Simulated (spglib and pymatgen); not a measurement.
Film: PtS, P4₂/mmc (No. 131), a = b = 3.4945 Å, c = 6.1163 Å, α = β = γ = 90.00°.

Substrate: AlN, P6₃mc (No. 186), a = b = 3.1286 Å, c = 5.0170 Å, α = β = 90.00°, γ = 120.00°; face (110).

### Question
How well do low-index faces of PtS match AlN (110)? Give a small common cell within about 3 % in length and 1 % in angle.

### Answer
One answer among several that fit: lattice matching after Zur and McGill, cells up to 250 Å², about 3 % in length and 1 % in angle, strain as put on the film; geometry alone, chemistry at the interface ignored.

```json
[
 {"film face": "(001)", "film meshes": "18", "substrate meshes": "8", "area (Å²)": "217.5", "side 1 (Å)": "5.02", "side 2 (Å)": "43.35", "angle (°)": "90.0", "strain 1 (%)": "+1.5", "strain 2 (%)": "-2.5"},
 {"film face": "(100)", "film meshes": "none", "substrate meshes": "–", "area (Å²)": "–", "side 1 (Å)": "–", "side 2 (Å)": "–", "angle (°)": "–", "strain 1 (%)": "–", "strain 2 (%)": "–"},
 {"film face": "(110)", "film meshes": "7", "substrate meshes": "8", "area (Å²)": "217.5", "side 1 (Å)": "5.02", "side 2 (Å)": "43.35", "angle (°)": "90.0", "strain 1 (%)": "+1.5", "strain 2 (%)": "+1.3"},
 {"film face": "(101)", "film meshes": "none", "substrate meshes": "–", "area (Å²)": "–", "side 1 (Å)": "–", "side 2 (Å)": "–", "angle (°)": "–", "strain 1 (%)": "–", "strain 2 (%)": "–"}
]
```

AlN: Coordinates from mp-661 of the Materials Project (computed, not measured).

Structure: Materials Project mp-288, relaxed with DFT. By spglib and pymatgen, symprec 0.01 Å.
